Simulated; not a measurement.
An input:

Input:
```yaml
crystal:
  lattice:
    - [0.0, 2.1678129601, 2.1678129601]
    - [2.1678129601, 0.0, 2.1678129601]
    - [2.1678129601, 2.1678129601, 0.0]
  atoms:
    - { symbol: N, position: [0.0, 0.0, 0.0] }
    - { symbol: Mo, position: [0.5, 0.5, 0.5] }
kpoints:
  mp_grid: { grid: [16, 16, 16] }
basis: { xc_grid: 2 }
hamiltonian:
  xc: pbe
  pseudopotentials: { kind: paw }
scf:
  occupations: { method: gaussian, width: 0.05 }
relax:
  f_tol: 0.01
  max_steps: 60
  cell: { stress_tol: 0.03 }
output: { eigenvalues: true }
```

Problem. How many symmetry operations and irreducible k-points will the run report?

Solution. 48 operations, 145 of 4096 k-points.

Problem. With a cutoff of 420 eV, how many plane waves at Γ?

Solution. 411.

It took roughly 11 core-seconds on shared server cores.

Space group Fm-3m (rock salt). The start of the workflow was typed in or built on a structure type; the Crystallography Open Database copy checked does not list it. COD files the formula under space group No. 186, so this cell is another polymorph or a model. Whether it is the stable phase at ambient conditions was not checked. The cell was relaxed with PBE under the symmetry of its start; whether a distortion lowers the energy is not shown. The run is not spin-polarised.

Potentials: the later of the program's two PAW sets.

The program is a plane-wave DFT code.
